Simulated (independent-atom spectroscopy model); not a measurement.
# Angle-resolved photoemission from 4.9 nm ZrN on GaN

Calculated: angle-resolved photoelectron peak ratio of a uniform film on a substrate, with effective attenuation lengths from TPP-2M inelastic mean free paths (nominal band gaps) corrected for elastic scattering by the single-scattering albedo, Dirac-Hartree-Slater cross sections, magic-angle geometry in the dipole approximation. Angles are from the surface normal. Film ZrN (6.26 g/cm³) on GaN (6.15 g/cm³), photon energy 1253.6 eV, peaks Zr 3p3/2 (film) and Ga 3p3/2 (substrate).

Attenuation lengths: 1.44 nm for the film peak in the film, 1.74 nm for the substrate peak in the film and 1.76 nm in the substrate.

The ratio is R = R∞·[1 − exp(−d/(L_f cos θ))]/exp(−d/(L_s cos θ)), with L_f and L_s the first two lengths and R∞ = 1.528 the ratio of the bulk signals, which holds the third.

| emission angle (°) | film/substrate ratio |
| --- | --- |
| 0 | 24.7 |
| 10 | 25.8 |
| 20 | 29.8 |
| 30 | 38.7 |
| 40 | 59.6 |
| 45 | 81.3 |
| 50 | 121 |
| 55 | 206 |
